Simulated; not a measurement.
Consider the following.

Ta₂Se:
```
Ta2Se
1.0
    3.38932     0.00000     0.00000
    0.00000     3.38932     0.00000
    0.00000     0.00000    10.68034
Ta Se
4 2
Cartesian
  1.69466   0.00000   8.28797
  0.00000   1.69466   2.39237
  1.69466   0.00000   0.76300
  0.00000   1.69466   9.91733
  1.69466   0.00000   3.63711
  0.00000   1.69466   7.04323
```

This is the PBE-relaxed structure.

Problem. All from PBE (plane waves, PAW), unless another level is named. Estimate the electronic character.

Solution. metallic (no gap).

Problem. Next, the density of states at the Fermi level?

Solution. 0.82 states/eV per atom (mean over ±0.08 eV).

Problem. And the formation energy from the elements (no fitted shifts)?

Solution. -0.45 eV/atom.

Space group P4/nmm. The workflow started from an entry of the Crystallography Open Database (COD). Whether it is the stable phase at ambient conditions was not checked. The cell was relaxed with PBE under the symmetry of its start; its stability against distortions is not shown here. The run is not spin-polarised. A crystal of weakly bound layers computed without a dispersion correction: the cell and the soft elastic constants depend strongly on that. The references are the lowest solids computed at this level, not always the standard phases. Scalar-relativistic: spin–orbit coupling is off unless named, which matters more the heavier the elements.

Potentials: the later of the program's two PAW sets.
